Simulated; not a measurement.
In plane-wave PAW LDA, ZrO$_{2}$ in the tetragonal phase (P4_2/nmc; Zr on 2a, O on 4d) relaxes to a = 3.558 Å, c = 5.111 Å. Its formation energy from the elements is -3.61 eV/atom, with no fitted shifts.

It is gapped at this level: 3.98 eV (indirect). The valence maximum lies at A and the conduction minimum at Γ. Electrons at the band edge weigh 0.55, 0.55, 2.0 mₑ (principal values).

The bulk modulus is 203 GPa.

This is a known high-temperature phase of the composition, computed here at zero pressure and temperature. Symmetry was held in the LDA relaxation; whether a distortion lowers the energy is not shown. No spin polarisation was allowed. The references are the lowest solids computed at this level, not always the standard phases (solids in place of the gases). Scalar-relativistic: spin–orbit coupling is off unless named, which matters more the heavier the elements.

Potentials: the later of the program's two PAW sets.
